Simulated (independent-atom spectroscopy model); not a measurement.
**Ion backscattering of NdB₂Ir₃**

Material: NdB₂Ir₃, density 14.999 g/cm³ (from a DFT-relaxed cell). Simulated ion backscattering from a thin film (Rutherford cross sections with L'Ecuyer screening, mean atomic weights, no energy loss or resonances); ideal resolution, and atoms about as light as the ion give no peak.

Input settings:

```yaml
task: "rbs"
elements: ["Nd", "B", "Ir"]
counts: [1, 2, 3]
density: 14.999   # g/cm^3
ion: "He"
ion_energy: 1.0   # MeV
scattering_angle: 165   # deg
```

Conditions: 1 MeV ⁴He ions, scattering angle 165°.

```
energy (keV)  assignment  relative intensity  kinematic factor  cross section (b/sr)
         217           B                0.22            0.2166                 0.101
         897          Nd                20.4            0.8966                  18.8
         921          Ir               100.0            0.9214                  30.7
```
